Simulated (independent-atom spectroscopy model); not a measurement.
Simulated ion backscattering from a thin film (Rutherford cross sections with L'Ecuyer screening, mean atomic weights, no energy loss or resonances); ideal resolution, and atoms about as light as the ion give no peak. Conditions: 2 MeV ⁴He ions, scattering angle 170°.

Task: Which composition gives this spectrum?

```tsv
energy (keV)	relative intensity
1592	23.8
1844	100.0
```

In this model the signal per atom, relative to the largest, is 0.159 for the peak at 1592, 1.00 for the peak at 1844.

A. Ga₃Pt₅
B. Ga₃Pt₂
C. GaPt
D. Ga₇Pt₃

Result: B. Assignments: 1592 Ga, 1844 Pt. Intensity over signal per atom gives Ga 23.8/0.159 ≈ 150, Pt 100.0/1.00 ≈ 100, in the ratio 3 : 2.
